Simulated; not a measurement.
Input:

SbO2 (space group C2/c)

```
CELL_PARAMETERS angstrom
      5.97415    -2.41386     0.00000
      5.97415     2.41386     0.00000
     -1.41515     0.00000     5.14582
ATOMIC_POSITIONS crystal
  Sb 0.27698 0.72302 0.75000
  Sb 0.72302 0.27698 0.25000
  Sb 0.00000 0.50000 0.00000
  Sb 0.50000 0.00000 0.50000
  O  0.31908 0.49389 0.03168
  O  0.68092 0.50611 0.96832
  O  0.50611 0.68092 0.46832
  O  0.49389 0.31908 0.53168
  O  0.75340 0.87040 0.83429
  O  0.24660 0.12960 0.16571
  O  0.12960 0.24660 0.66571
  O  0.87040 0.75340 0.33429
```

The atoms are displaced by Q × the pattern below (from a DFPT mode at Γ, largest move 1; Q in Å), at fixed cell.

```csv
atom,x,y,z
Sb1,-0.088,0.000,0.014
Sb2,-0.088,0.000,0.014
Sb3,0.311,0.185,0.192
Sb4,0.311,-0.185,0.192
O5,-0.138,0.327,-0.133
O6,-0.138,0.327,-0.133
O7,-0.138,-0.327,-0.133
O8,-0.138,-0.327,-0.133
O9,-0.710,-0.272,-0.650
O10,-0.710,-0.272,-0.650
O11,-0.710,0.272,-0.650
O12,-0.710,0.272,-0.650
```

Method: LDA (plane waves to 420 eV, PAW, scalar-relativistic). k mesh 6×6×5 (Γ-centred), Fermi-Dirac smearing 0.05 eV. The energy includes the smearing's −TS. SbO2 was relaxed with its symmetry unable to fall. Spin-orbit coupling is left out, though Sb is heavy. This is one of several known forms of SbO2; the measured ambient cells at hand have space group No. 33. ΔE is measured from the undisplaced structure.

The scan covers Q from -0.100 to 0.100 Å in 13 points.

Is this a single well or a double well?

A single well with its minimum at or next to zero displacement.

Which space group does the distorted structure have?

Cc (No. 9), lowered from C2/c.

Is the energy the same for equal positive and negative displacements?

Even: the same for both signs.

What is the energy change at Q = 0.100 Å?

390 meV/cell.

What harmonic wavenumber does the curvature at Q = 0 give?

428 cm⁻¹.

(A displaced cell: forces are minus the slopes of the energy, force constants its curvatures, and phonons follow from these.)
